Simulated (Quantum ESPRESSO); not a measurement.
**Cs2NaYBr6 (Fm-3m) under strain**

```yaml
crystal:
  lattice:
    - [0.00000, 5.75597, 5.75597]
    - [5.75597, 0.00000, 5.75597]
    - [5.75597, 5.75597, 0.00000]
  atoms:
    - { symbol: Cs, position: [0.75000, 0.75000, 0.75000] }
    - { symbol: Cs, position: [0.25000, 0.25000, 0.25000] }
    - { symbol: Na, position: [0.50000, 0.50000, 0.50000] }
    - { symbol: Y, position: [0.00000, 0.00000, 0.00000] }
    - { symbol: Br, position: [0.75711, 0.24289, 0.24289] }
    - { symbol: Br, position: [0.24289, 0.75711, 0.75711] }
    - { symbol: Br, position: [0.24289, 0.75711, 0.24289] }
    - { symbol: Br, position: [0.75711, 0.24289, 0.75711] }
    - { symbol: Br, position: [0.24289, 0.24289, 0.75711] }
    - { symbol: Br, position: [0.75711, 0.75711, 0.24289] }
```
The cell was made here from a computed Materials Project entry: atoms relaxed in the unchanged cell (PBE without dispersion, pw.x of a modified build of Quantum ESPRESSO, symmetry kept). The parent is Cs2NaYBr6 in Fm-3m; whether this form has been observed was not checked. Stability against distortions was not tested. The run has no spin polarisation.

The last row's change in full: strained by +2 % along the cube axis and by -1 % across it, atoms relaxed (PBE, pw.x of Quantum ESPRESSO); the other rows go along the same path.

Method: field gradients by a PBE PAW density (pw.x of Quantum ESPRESSO, JTH datasets) with the all-electron reconstruction of Petrilli and co-workers, 30 Ha, k-mesh 4×4×4 through Γ. Values are those of the named site's first atom. Cores are frozen. Against all-electron runs on small test molecules, this scheme's |Vzz| missed by −5 % on Br. Cs, Na, Y had no test against all-electron runs. Spin–orbit coupling is left out, a limit on Cs.

Unchanged cell: Vzz Cs (a.u.) = 0.000, Vzz Na (a.u.) = 0.000, Vzz Y (a.u.) = 0.000, Vzz Br1 (a.u.) = 1.023, Vzz Br2 (a.u.) = 1.023.

Task: How do these values move along the path (axial strain (%): -2, +2)?

Result: 
```
axial strain (%)  Vzz Cs (a.u.)  Vzz Na (a.u.)  Vzz Y (a.u.)  Vzz Br1 (a.u.)  Vzz Br2 (a.u.)
----------------  -------------  -------------  ------------  --------------  --------------
-2                       -0.003         -0.038        -0.093           1.027           0.997
0                         0.000          0.000         0.000           1.023           1.023
+2                        0.009          0.035         0.083           1.010           1.029
```

As single numbers, gradients under 0.02 a.u. lie near what cutoff and mesh leave (some 0.003 a.u. in our sweeps); these rows share cutoff and mesh counts, so their differences are steadier.
